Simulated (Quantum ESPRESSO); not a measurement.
Field gradients of SiO$_{2}$ from PBE PAW (JTH datasets; density from pw.x of a modified build of Quantum ESPRESSO, gradients reconstructed from it by a script). The input of pw.x:

```
&CONTROL
  calculation = 'scf'
  prefix = 'x'
  pseudo_dir = './pseudo'
  outdir = './out'
  tprnfor = .true.
/
&SYSTEM
  ibrav = 0
  nat = 9
  ntyp = 2
  ecutwfc = 45
  ecutrho = 180
  occupations = 'fixed'
  nbnd = 28
/
&ELECTRONS
  conv_thr = 1e-11
/
ATOMIC_SPECIES
Si 28.085 Si.GGA_PBE-JTH.UPF
O 15.999 O.GGA_PBE-JTH.UPF
CELL_PARAMETERS angstrom
    5.060520053538     0.000000000000     0.000000000000
   -2.530260026769     4.382538922725     0.000000000000
    0.000000000000     0.000000000000     5.541350000000
ATOMIC_POSITIONS crystal
Si    -0.000000000000     0.500000000000     0.333333000000
Si     0.500000000000     0.000000000000    -0.000000333333
Si     0.500000000000     0.500000000000     0.666666333333
O      0.591917130227     0.795958565114     0.833333000000
O      0.795958565114     0.591917130227     0.499999666667
O      0.204041434886     0.795958565114     0.166666333333
O      0.408082869773     0.204041434886     0.833333000000
O      0.204041434886     0.408082869773     0.499999666667
O      0.795958565114     0.204041434886     0.166666333333
K_POINTS automatic
5 5 4 0 0 0
```
The cell was made here from a computed Materials Project entry: O4 and its equivalents moved by 0.04 Å along (0.87, 0.50, 0.00), space group kept. The parent is SiO2 in P6₄22; whether this form has been observed was not checked. Stability against distortions was not tested.

Vzz is the sum of three terms, each taken along its main axis: the smooth valence density, the ions (nucleus and frozen core) with the augmentation charges of all other spheres, and the all-electron minus smooth density in the atom's own sphere. The split hangs on the datasets.  Cores are frozen. Against all-electron runs on small test molecules, this scheme's |Vzz| missed by −6 % on Si, −2 to +6 % on O.

```
site                        smooth valence density  ions and other spheres  own sphere  Vzz (a.u.)
--------------------------  ----------------------  ----------------------  ----------  ----------
Si (atoms 1, 2, 3)                          -0.020                   0.025           …           …
O (atoms 4, 5, 6, 7, 8, 9)                  -0.408                   0.659           …           …
```

Complete the blanks.


- Si (atoms 1, 2, 3), own sphere: 0.039
- Si (atoms 1, 2, 3), Vzz (a.u.): 0.044
- O (atoms 4, 5, 6, 7, 8, 9), own sphere: 0.713
- O (atoms 4, 5, 6, 7, 8, 9), Vzz (a.u.): 0.965
